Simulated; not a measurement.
ScMn$_{4}$Al$_{8}$:
```
ScMn4Al8
1.0
   -4.35584     4.35584     2.59268
    4.35584    -4.35584     2.59268
    4.35584     4.35584    -2.59268
Sc Mn Al
1 4 8
Direct
  0.00000   0.00000   0.00000
  0.50000   0.50000   0.50000
  0.50000   0.00000   0.00000
  0.00000   0.00000   0.50000
  0.00000   0.50000   0.00000
  0.50000   0.27671   0.77671
  0.27671   0.50000   0.77671
  0.50000   0.72329   0.22329
  0.72329   0.50000   0.22329
  0.00000   0.33681   0.33681
  0.33681   0.00000   0.33681
  0.00000   0.66319   0.66319
  0.66319   0.00000   0.66319
```
The run is spin-polarised; directions of the spins, atom by atom: ↓ ↑ ↑ ↑ ↑ 0 0 0 0 0 0 0 0.

Relaxed with r²SCAN. Special points in fractions of this cell's reciprocal vectors: Γ (0.000, 0.000, 0.000); X (0.000, 0.000, 0.500); M (-0.500, 0.500, 0.500); Z (0.339, 0.339, -0.339); Z0 (-0.339, 0.661, 0.339); P (0.250, 0.250, 0.250); N (0.000, 0.500, 0.000).

Question: List the band energies nearest the Fermi level at these points for r²SCAN in a plane-wave PAW code.

Answer: In eV from the Fermi level; about four levels below and three above (degenerate sets whole), none deeper than 8.9 eV; points with the same levels are listed once.

| k | below | above |
|---|---|---|
| Γ ↑ | -1.35 -1.35 -1.28 -1.23 | 0.40 1.05 1.05 |
| X ↑ | -0.42 -0.38 -0.18 -0.13 | 0.28 0.72 1.47 |
| M ↑ | -1.41 -1.36 -1.28 -0.64 | 0.58 1.34 1.43 1.43 |
| Z ↑ | -1.91 -1.51 -1.36 -0.85 | 0.12 0.26 0.30 0.30 |
| P ↑ | -1.28 -1.15 -1.15 -0.68 | 0.54 0.54 0.63 |
| N ↑ | -0.86 -0.67 -0.63 -0.17 | 0.94 0.99 1.02 |
| Γ ↓ | -1.69 -1.44 -0.42 -0.35 | 0.23 0.25 0.25 |
| X ↓ | -0.61 -0.57 -0.52 -0.33 | 0.25 0.62 1.01 |
| M ↓ | -0.94 -0.92 -0.07 -0.07 | 0.16 1.14 1.28 |
| Z ↓ | -0.97 -0.97 -0.76 -0.20 -0.20 | 0.07 0.18 0.18 |
| P ↓ | -0.26 -0.24 -0.11 -0.11 | 1.17 1.17 1.30 |
| N ↓ | -0.35 -0.32 -0.21 -0.01 | 0.28 0.53 0.55 |

Space group I4/mmm. The workflow started from an entry of the Crystallography Open Database (COD). Whether it is the stable phase at ambient conditions was not checked. The cell was relaxed with r²SCAN under the symmetry of its start, which this spin order keeps; whether a distortion lowers the energy is not shown. Magnetic state: ferromagnetic order of the Mn moments (about 2.9 μB each), with a small opposite moment on Sc, chosen from 3 collinear starts compared on coarse meshes (ties went to the first, and starts can fall back to one state), not a proven ground state. Other orbital occupations within this spin state were not tried.

Potentials: the later of the program's two PAW sets.
